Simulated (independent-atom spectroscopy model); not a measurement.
# Microprobe k-ratios of NbS₂Br₂

Material: NbS₂Br₂, density 4.042 g/cm³ (from a DFT-relaxed cell). Simulated microprobe data: single-scattering Monte Carlo (8000 tracks, Dirac elastic cross sections, Joy-Luo stopping), k-ratios against notional pure-element standards, absorption on the way out, no fluorescence or Coster-Kronig feeding. H to Be give no line.

Input settings:

```yaml
task: "epma"
elements: ["Nb", "S", "Br"]
counts: [1, 2, 2]
density: 4.042   # g/cm^3
beam_energy: 15.0   # keV
take_off_angle: 40   # deg
```

Beam 15 keV at normal incidence, take-off angle 40°.

```tsv
line	mass share (%)	k-ratio	k / mass fraction	escaping fraction	mean depth (nm)
Nb Lα	29.3	0.226	0.77	0.67	420
S Kα	20.2	0.178	0.88	0.71	420
Br Lα	50.4	0.467	0.93	0.73	440
```

Run: 0.54 s of CPU time on 1 thread of Intel(R) Xeon(R) Processor @ 2.60GHz (shared host), peak memory 0.87 GiB. The time includes the standards where they had not yet been cached.
